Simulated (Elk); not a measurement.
Polar Kerr spectrum of ZnCo (P-6m2)

```
Zn Co
1.0
     2.60722    0.00000    0.00000
    -1.30361    2.25792    0.00000
     0.00000    0.00000    4.17168
Zn Co
1 1
Direct
  0.66667 0.33333 0.00000
  0.00000 0.00000 0.50000
```

The source of the geometry is a structure from the Materials Project; atoms and cell stay fixed.

Settings: LDA, 13×13×7 k mesh, Fermi–Dirac smearing of 0.1 eV. Elk is version 11.2.3 with local patches, all-electron APW+lo. Site moments are integrated in spheres about the atoms. Seed fields start moments on Co2↑.

Spin–orbit coupling is on, with moments along z. The ground state is converged again, to looser thresholds, on a 19×19×11 mesh, where the moments are read and the optical conductivity of independent particles is summed with a Lorentzian width of 0.3 eV and a Drude term of the same width. θ + iε = −σxy/(σxx √(1 + 4πiσxx/ω)) for light along z, polarised along x, and the spin magnetisation along +z, which has the majority spins' angular momentum along −z.

```json
{"ħω (eV)": "0.40", "rotation θ (°)": "+0.010", "ellipticity ε (°)": "+0.083", "Re σxx (10¹⁵ s⁻¹)": "6.06", "ω Im σxy (10³⁰ s⁻²)": "+0.008"}
{"ħω (eV)": "0.60", "rotation θ (°)": "-0.010", "ellipticity ε (°)": "+0.182", "Re σxx (10¹⁵ s⁻¹)": "4.45", "ω Im σxy (10³⁰ s⁻²)": "+0.034"}
{"ħω (eV)": "0.80", "rotation θ (°)": "-0.134", "ellipticity ε (°)": "+0.285", "Re σxx (10¹⁵ s⁻¹)": "3.95", "ω Im σxy (10³⁰ s⁻²)": "+0.087"}
{"ħω (eV)": "1.00", "rotation θ (°)": "-0.333", "ellipticity ε (°)": "+0.252", "Re σxx (10¹⁵ s⁻¹)": "3.92", "ω Im σxy (10³⁰ s⁻²)": "+0.166"}
{"ħω (eV)": "1.20", "rotation θ (°)": "-0.444", "ellipticity ε (°)": "+0.111", "Re σxx (10¹⁵ s⁻¹)": "4.17", "ω Im σxy (10³⁰ s⁻²)": "+0.258"}
{"ħω (eV)": "1.40", "rotation θ (°)": "-0.470", "ellipticity ε (°)": "-0.043", "Re σxx (10¹⁵ s⁻¹)": "4.41", "ω Im σxy (10³⁰ s⁻²)": "+0.366"}
{"ħω (eV)": "1.60", "rotation θ (°)": "-0.435", "ellipticity ε (°)": "-0.176", "Re σxx (10¹⁵ s⁻¹)": "4.55", "ω Im σxy (10³⁰ s⁻²)": "+0.444"}
{"ħω (eV)": "1.80", "rotation θ (°)": "-0.350", "ellipticity ε (°)": "-0.289", "Re σxx (10¹⁵ s⁻¹)": "4.55", "ω Im σxy (10³⁰ s⁻²)": "+0.454"}
{"ħω (eV)": "2.00", "rotation θ (°)": "-0.234", "ellipticity ε (°)": "-0.316", "Re σxx (10¹⁵ s⁻¹)": "4.43", "ω Im σxy (10³⁰ s⁻²)": "+0.370"}
{"ħω (eV)": "2.20", "rotation θ (°)": "-0.172", "ellipticity ε (°)": "-0.323", "Re σxx (10¹⁵ s⁻¹)": "4.31", "ω Im σxy (10³⁰ s⁻²)": "+0.325"}
{"ħω (eV)": "2.39", "rotation θ (°)": "-0.090", "ellipticity ε (°)": "-0.334", "Re σxx (10¹⁵ s⁻¹)": "4.23", "ω Im σxy (10³⁰ s⁻²)": "+0.283"}
{"ħω (eV)": "2.59", "rotation θ (°)": "-0.018", "ellipticity ε (°)": "-0.296", "Re σxx (10¹⁵ s⁻¹)": "4.38", "ω Im σxy (10³⁰ s⁻²)": "+0.245"}
{"ħω (eV)": "2.79", "rotation θ (°)": "+0.015", "ellipticity ε (°)": "-0.258", "Re σxx (10¹⁵ s⁻¹)": "4.63", "ω Im σxy (10³⁰ s⁻²)": "+0.229"}
{"ħω (eV)": "2.99", "rotation θ (°)": "+0.040", "ellipticity ε (°)": "-0.232", "Re σxx (10¹⁵ s⁻¹)": "4.95", "ω Im σxy (10³⁰ s⁻²)": "+0.227"}
{"ħω (eV)": "3.19", "rotation θ (°)": "+0.068", "ellipticity ε (°)": "-0.207", "Re σxx (10¹⁵ s⁻¹)": "5.46", "ω Im σxy (10³⁰ s⁻²)": "+0.214"}
{"ħω (eV)": "3.39", "rotation θ (°)": "+0.098", "ellipticity ε (°)": "-0.172", "Re σxx (10¹⁵ s⁻¹)": "6.05", "ω Im σxy (10³⁰ s⁻²)": "+0.148"}
{"ħω (eV)": "3.59", "rotation θ (°)": "+0.105", "ellipticity ε (°)": "-0.122", "Re σxx (10¹⁵ s⁻¹)": "6.84", "ω Im σxy (10³⁰ s⁻²)": "+0.036"}
{"ħω (eV)": "3.79", "rotation θ (°)": "+0.094", "ellipticity ε (°)": "-0.088", "Re σxx (10¹⁵ s⁻¹)": "7.43", "ω Im σxy (10³⁰ s⁻²)": "-0.086"}
{"ħω (eV)": "3.99", "rotation θ (°)": "+0.081", "ellipticity ε (°)": "-0.066", "Re σxx (10¹⁵ s⁻¹)": "7.26", "ω Im σxy (10³⁰ s⁻²)": "-0.165"}
{"ħω (eV)": "4.19", "rotation θ (°)": "+0.071", "ellipticity ε (°)": "-0.053", "Re σxx (10¹⁵ s⁻¹)": "6.61", "ω Im σxy (10³⁰ s⁻²)": "-0.180"}
{"ħω (eV)": "4.39", "rotation θ (°)": "+0.059", "ellipticity ε (°)": "-0.036", "Re σxx (10¹⁵ s⁻¹)": "5.97", "ω Im σxy (10³⁰ s⁻²)": "-0.156"}
{"ħω (eV)": "4.59", "rotation θ (°)": "+0.044", "ellipticity ε (°)": "-0.041", "Re σxx (10¹⁵ s⁻¹)": "5.57", "ω Im σxy (10³⁰ s⁻²)": "-0.113"}
{"ħω (eV)": "4.79", "rotation θ (°)": "+0.052", "ellipticity ε (°)": "-0.039", "Re σxx (10¹⁵ s⁻¹)": "5.16", "ω Im σxy (10³⁰ s⁻²)": "-0.136"}
{"ħω (eV)": "4.99", "rotation θ (°)": "+0.049", "ellipticity ε (°)": "-0.028", "Re σxx (10¹⁵ s⁻¹)": "4.79", "ω Im σxy (10³⁰ s⁻²)": "-0.119"}
{"ħω (eV)": "5.19", "rotation θ (°)": "+0.048", "ellipticity ε (°)": "-0.025", "Re σxx (10¹⁵ s⁻¹)": "4.57", "ω Im σxy (10³⁰ s⁻²)": "-0.113"}
{"ħω (eV)": "5.39", "rotation θ (°)": "+0.054", "ellipticity ε (°)": "-0.015", "Re σxx (10¹⁵ s⁻¹)": "4.38", "ω Im σxy (10³⁰ s⁻²)": "-0.120"}
{"ħω (eV)": "5.59", "rotation θ (°)": "+0.055", "ellipticity ε (°)": "-0.005", "Re σxx (10¹⁵ s⁻¹)": "4.19", "ω Im σxy (10³⁰ s⁻²)": "-0.115"}
{"ħω (eV)": "5.79", "rotation θ (°)": "+0.056", "ellipticity ε (°)": "+0.014", "Re σxx (10¹⁵ s⁻¹)": "4.03", "ω Im σxy (10³⁰ s⁻²)": "-0.108"}
{"ħω (eV)": "5.99", "rotation θ (°)": "+0.046", "ellipticity ε (°)": "+0.037", "Re σxx (10¹⁵ s⁻¹)": "3.89", "ω Im σxy (10³⁰ s⁻²)": "-0.079"}
{"ħω (eV)": "6.19", "rotation θ (°)": "+0.015", "ellipticity ε (°)": "+0.052", "Re σxx (10¹⁵ s⁻¹)": "3.79", "ω Im σxy (10³⁰ s⁻²)": "-0.013"}
{"ħω (eV)": "6.39", "rotation θ (°)": "-0.010", "ellipticity ε (°)": "+0.034", "Re σxx (10¹⁵ s⁻¹)": "3.72", "ω Im σxy (10³⁰ s⁻²)": "+0.029"}
{"ħω (eV)": "6.59", "rotation θ (°)": "-0.003", "ellipticity ε (°)": "+0.011", "Re σxx (10¹⁵ s⁻¹)": "3.66", "ω Im σxy (10³⁰ s⁻²)": "+0.010"}
{"ħω (eV)": "6.78", "rotation θ (°)": "+0.024", "ellipticity ε (°)": "+0.014", "Re σxx (10¹⁵ s⁻¹)": "3.55", "ω Im σxy (10³⁰ s⁻²)": "-0.039"}
{"ħω (eV)": "6.98", "rotation θ (°)": "+0.034", "ellipticity ε (°)": "+0.053", "Re σxx (10¹⁵ s⁻¹)": "3.41", "ω Im σxy (10³⁰ s⁻²)": "-0.042"}
```

**Question.** What spin and orbital moments go with this spectrum?

**Answer.** Site moments (μB): Zn1 -0.03, Co2 1.27. Cell moment 1.19 μB. Orbital moments in the spheres (μB, signed like the spin moments): Zn1 0.000, Co2 +0.079.

Elk makes no search for lower states. An unnamed-code run of the same cell ends with similar spin moments, but no second code checked the orbital moments or the optical spectrum, which moves with the basis, the empty states and the mesh. The magnetic state is the one that this cell and start allow. It needn't be the compound's measured order, which may need a larger cell or be absent.

The Elk run behind this (2 atoms in its input, 3 SCF iterations) took 8.1 min of wall time on 2 threads of Arm Neoverse V2. The command was `OMP_NUM_THREADS=2 elk`. The host was shared with other jobs.
